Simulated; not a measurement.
GaMo$_{3}$N:
```
CELL_PARAMETERS angstrom
      4.06210     0.00000     0.00000
      0.00000     4.06210     0.00000
      0.00000     0.00000     4.06210
ATOMIC_POSITIONS crystal
  Ga 0.00000 0.00000 0.00000
  Mo 0.00000 0.50000 0.50000
  Mo 0.50000 0.00000 0.50000
  Mo 0.50000 0.50000 0.00000
  N  0.50000 0.50000 0.50000
```

This is the PBEsol-relaxed structure.

Problem. All from PBEsol (plane waves, PAW), unless another level is named. Give the electronic character.

Solution. metallic (no gap).

Problem. And the density of states at the Fermi level?

Solution. 0.59 states/eV per atom (mean over ±0.08 eV).

Problem. Predict the formation energy from the elements (no fitted shifts).

Solution. -0.26 eV/atom.

Problem. What about the gap with spin–orbit coupling?

Solution. none (metallic).

Space group Pm-3m (anti-perovskite). The start of the workflow was typed in or built on a structure type; neither database checked (COD, Materials Project) lists it. Whether it is the stable phase at ambient conditions was not checked. The cell was relaxed with PBEsol under the symmetry of its start; phonons show weakly imaginary modes. The workflow began spin-polarised and lost its moments. The references are the lowest solids computed at this level, not always the standard phases (solids in place of the gases). Spin–orbit coupling is left out wherever it is not named.

Potentials: the later of the program's two PAW sets.
